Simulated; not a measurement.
A starting guess for NbP:

```xyz
2
Lattice="3.3133 0.0000 0.0000 -1.6566 2.8694 0.0000 0.0000 0.0000 3.2336" Properties=species:S:1:pos:R:3 pbc="T T T"
Nb     0.0000     0.0000     0.0000
P      1.6566     0.9565     1.6168
```

Question: What pressure does PBE (plane waves, PAW) find here?

Answer: 10.0 GPa.

Question: Cell and atoms are relaxed under the start's symmetry. What changes?

Answer: The volume grows by 4.4 % and the energy changes by -26 meV/atom; space group P-6m2. Structure at the end of this first relaxation, on a coarse k-mesh:
```xyz
2
Lattice="3.3283 0.0000 0.0000 -1.6641 2.8824 0.0000 0.0000 0.0000 3.3452" Properties=species:S:1:pos:R:3 pbc="T T T"
Nb     0.0000     0.0000     0.0000
P      1.6641     0.9608     1.6726
```

A made-up cell: these elements were put on the sites of a structure type; neither database checked (COD, Materials Project) lists it. COD files the formula under space group No. 141, so this cell is another polymorph or a model. Its standing as an ambient phase is unchecked. The PBE relaxation kept the symmetry of its start; its stability against distortions is not shown here. The run is not spin-polarised.

Potentials: the later of the program's two PAW sets.
